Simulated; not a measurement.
# Rb₂H₄Pd: 87Rb nuclear quadrupole resonance

Cell: a Materials Project structure (computed, not necessarily an observed phase), atoms as given.

```cif
data_Rb2H4Pd
_symmetry_space_group_name_H-M 'P4_2/mnm'
_symmetry_Int_Tables_number 136
_cell_length_a 5.8662
_cell_length_b 5.8662
_cell_length_c 8.5709
_cell_angle_alpha 90.000
_cell_angle_beta 90.000
_cell_angle_gamma 90.000
loop_
_atom_site_label
_atom_site_type_symbol
_atom_site_symmetry_multiplicity
_atom_site_Wyckoff_symbol
_atom_site_fract_x
_atom_site_fract_y
_atom_site_fract_z
Rb Rb 4 d 0.0000 0.5000 0.2500
H5 H 4 e 0.5000 0.5000 0.3078
H9 H 4 f 0.3012 0.6988 0.5000
Pd Pd 2 a 0.5000 0.5000 0.5000
```

One atom of each set is listed.

Method: Kohn–Sham DFT, PBE, plane waves and PAW (field gradients read without the response of the frozen cores, which leaves them typically 4 to 6 % off), scalar-relativistic, 420 eV cutoff, Γ-centred 5×5×4 k-points, Fermi–Dirac smearing 0.05 eV.

87Rb: I = 3/2, Q = 133.5 mb (year-2017 value). Static lattice, zero field.

Q: Predict the zero-field 87Rb lines of each site.

A: For I = 3/2 there is one line, ν = (|C_Q|/2)(1 + η²/3)^½.

| site | atoms | V_zz (10²¹ V/m²) | C_Q (MHz) | η | line frequencies (MHz) |
| --- | --- | --- | --- | --- | --- |
| Rb | 4 | 1.72 | 5.55 | 0.00 | 2.77 |

Q: And for Rb-85 (I = 5/2, Q = 276.0 mb) on Rb?

A: C_Q scales with Q to 11.5 MHz, with lines at 1.72, 3.44 MHz.

An axis of threefold or higher order runs through Rb, so V_zz lies along it and η is zero.

Without spin–orbit coupling (the program notes it for Rb) the gradients can shift by some per cent, and by up to a factor of two, as the program warns.

Timing: the run behind this (14 atoms in its input) took 11 s on one thread of Intel Xeon 6975P-C (Granite Rapids), with a peak memory of 0.63 GiB. Command: `dft run input.yaml --threads 1 --pin off --max-ram 3072MiB --backend cpu --events-out ev --progress --plain --runs-dir out`. The host was shared, and the program was a development build.
